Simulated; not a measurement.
Free-standing sheets of TiBr2, C2/m layer and CrI3, honeycomb of octahedra layer are relaxed with r²SCAN+D4 (plane waves, PAW). Aligned at the vacuum level, what band offsets and what type of junction result?

TiBr2: VBM -4.43, CBM -3.58 eV; CrI3: VBM -6.11, CBM -4.60 eV. Valence offset 1.68 eV (TiBr2 higher), conduction offset 1.02 eV (CrI3 lower): type III (broken gap).

Natural alignment of Kohn–Sham levels: no interface dipole, strain or quasiparticle shift.

Spin orders computed, not proven ground states: TiBr2, C2/m layer antiferromagnetic; CrI3, honeycomb of octahedra layer ferromagnetic. All cells were relaxed under the symmetry of their starts (and spin orders); stability against distortions was not tested throughout. Scalar-relativistic: spin–orbit coupling is off unless named, which matters more the heavier the elements.

Potentials: the later of the program's two PAW sets.
